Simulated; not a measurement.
ZrO2:
```yaml
crystal:
  lattice:
    - [5.25689, 0.00000, 0.00000]
    - [0.00000, 5.05007, 0.00000]
    - [0.00000, 0.00000, 5.07055]
  atoms:
    - { symbol: Zr, position: [0.03127, 0.73283, 0.74733] }
    - { symbol: Zr, position: [0.96873, 0.26717, 0.24733] }
    - { symbol: Zr, position: [0.46873, 0.73283, 0.24733] }
    - { symbol: Zr, position: [0.53127, 0.26717, 0.74733] }
    - { symbol: O, position: [0.23185, 0.46189, 0.50008] }
    - { symbol: O, position: [0.76815, 0.53811, 0.00008] }
    - { symbol: O, position: [0.26815, 0.46189, 0.00008] }
    - { symbol: O, position: [0.73185, 0.53811, 0.50008] }
    - { symbol: O, position: [0.36714, 0.93005, 0.60860] }
    - { symbol: O, position: [0.63286, 0.06995, 0.10860] }
    - { symbol: O, position: [0.13286, 0.93005, 0.10860] }
    - { symbol: O, position: [0.86714, 0.06995, 0.60860] }
```

Relaxed with PBEsol. Special points in fractions of this cell's reciprocal vectors: Γ (0.000, 0.000, 0.000); X (0.500, 0.000, 0.000); S (0.500, 0.500, 0.000); Y (0.000, 0.500, 0.000); Z (0.000, 0.000, 0.500); U (0.500, 0.000, 0.500); R (0.500, 0.500, 0.500); T (0.000, 0.500, 0.500).

Question: List the band energies nearest the valence-band maximum at these points for plane-wave PAW PBEsol.

Answer: In eV from the valence-band maximum; about four levels below and three above (degenerate sets whole), none deeper than 8.9 eV; points with the same levels are listed once.

```
k                    below                above
-  -----------------------  -------------------
Γ   -0.78 -0.25 -0.11 0.00       4.40 4.43 4.63
X  -0.67 -0.67 -0.42 -0.42  4.57 4.57 4.93 4.93
S  -0.68 -0.68 -0.47 -0.47  4.20 4.20 4.48 4.48
Y  -0.74 -0.39 -0.19 -0.11       3.87 4.29 4.40
Z  -0.35 -0.35 -0.27 -0.27  4.03 4.03 4.58 4.58
U  -0.69 -0.69 -0.69 -0.69  4.53 4.53 4.53 4.53
R  -0.83 -0.83 -0.83 -0.83  4.09 4.09 4.09 4.09
T  -0.95 -0.95 -0.38 -0.38  3.98 3.98 4.26 4.26
```

Space group Pca2_1. The PBEsol relaxation kept the symmetry of its start. The run is not spin-polarised. Scalar-relativistic: spin–orbit coupling is off unless named, which matters more the heavier the elements.

Potentials: the earlier of the program's two PAW sets. The files were generated under PBE; for other functionals the program regenerates the frozen cores, and for LDA and PBEsol the local potential too.
